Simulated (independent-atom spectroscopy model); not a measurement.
**X-ray reflectivity of V / Al₂O₃**

Simulated: specular X-ray reflectivity by Parratt recursion with Névot-Croce roughness and Henke factors; no beam divergence or background; θ is the grazing angle of incidence, not 2θ. Photon energy 10000 eV; layers from the top.

| layer | density (g/cm³) | thickness (nm) | roughness of its top (nm) |
| --- | --- | --- | --- |
| V | 5.49 | 8.06 | 0.73 |
| Al₂O₃ | 3.95 | substrate | 0.83 |

(θ (°), log₁₀ R): (0.100, -0.02), (0.150, -0.04), (0.200, -0.07), (0.250, -0.45), (0.300, -0.85), (0.350, -1.24), (0.400, -1.67), (0.450, -2.13), (0.500, -2.55), (0.550, -2.77), (0.600, -2.84), (0.650, -2.90), (0.700, -3.01), (0.750, -3.20), (0.800, -3.45), (0.850, -3.74), (0.900, -4.03), (0.950, -4.21), (1.000, -4.28), (1.050, -4.32), (1.100, -4.40), (1.150, -4.54), (1.200, -4.74), (1.250, -4.99), (1.300, -5.25), (1.350, -5.47), (1.400, -5.60), (1.450, -5.68), (1.500, -5.77), (1.550, -5.89), (1.600, -6.06), (1.650, -6.28), (1.700, -6.52), (1.750, -6.76), (1.800, -6.96), (1.850, -7.11), (1.900, -7.23), (1.950, -7.36), (2.000, -7.52), (2.050, -7.72), (2.100, -7.95), (2.150, -8.20), (2.200, -8.43), (2.250, -8.63), (2.300, -8.81), (2.350, -8.97)

The reflectivity stays below one half from 0.25° on. Away from its ends the grid shows no minima deeper than 0.02 in log₁₀ R, and log₁₀ R is -9.0 at 2.35°.
